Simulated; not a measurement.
AlP:
```
AlP
1.0
    0.00000     2.73920     2.73920
    2.73920     0.00000     2.73920
    2.73920     2.73920     0.00000
Al P
1 1
Direct
  0.00000   0.00000   0.00000
  0.25000   0.25000   0.25000
```

Relaxed with r²SCAN. Special points in fractions of this cell's reciprocal vectors: Γ (0.000, 0.000, 0.000); X (0.500, 0.000, 0.500); U (0.625, 0.250, 0.625); K (0.375, 0.375, 0.750); L (0.500, 0.500, 0.500); W (0.500, 0.250, 0.750).

Task: List the band energies nearest the valence-band maximum at these points for r²SCAN in a plane-wave PAW code.

Result: In eV from the valence-band maximum; about four levels below and three above (degenerate sets whole), none deeper than 8.9 eV; points with the same levels are listed once.

```tsv
k	below	above
Γ	0.00 0.00 0.00	3.90 4.94 4.94 4.94
X	-5.40 -2.16 -2.16	1.93 2.84 11.89 11.89
U	-5.10 -3.48 -1.78	2.80 5.54 9.03
L	-5.63 -0.79 -0.79	3.28 5.20 5.20
W	-4.99 -3.24 -2.85	4.70 6.43 6.58
```

Space group F-43m (zinc blende). Symmetry was held in the r²SCAN relaxation; phonons on a q-mesh show no instability.

Potentials: the earlier of the program's two PAW sets.
